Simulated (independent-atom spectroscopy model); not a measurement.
## LiTi₂O₄: photoelectron survey

Material: LiTi₂O₄, density 3.749 g/cm³ (from a cell in the Crystallography Open Database). Simulated survey. Each area is atoms × Dirac-Hartree-Slater cross section × dipole angular factor (unpolarised light) × TPP-2M mean free path, with flat transmission and tabulated elemental binding energies, so there are no chemical shifts. The TPP-2M gap parameter is set to 0, which shortens the paths if the solid is an insulator. Listed are full shells bound by more than 14 eV, with kinetic energy above 150 eV and area above 1 % of the strongest (a doublet is listed only if both partners pass the cuts on binding and kinetic energy, and then whole if its stronger partner passes 1 %); Auger lines and the 2s levels of N, O and F are left out, and shallow levels are bands in real solids.

Conditions: photon energy 1486.7 eV, 54.7° between source and analyser.

```
binding energy (eV)  assignment  relative intensity
               32.6       Ti 3p                19.1
               58.7       Ti 3s                11.0
              453.8    Ti 2p3/2                92.8
              460.2    Ti 2p1/2                47.7
              532.0        O 1s               100.0
              560.9       Ti 2s                55.0
```

Q: How do the shares of the listed intensity compare with the atomic fractions?

A: Ti: 69.3 % of the intensity, 28.6 % of the atoms; O: 30.7 % of the intensity, 57.1 % of the atoms. Subshell cross sections and mean free paths differ from peak to peak. No peak is listed for Li (not excited, outside the range or under the cut).
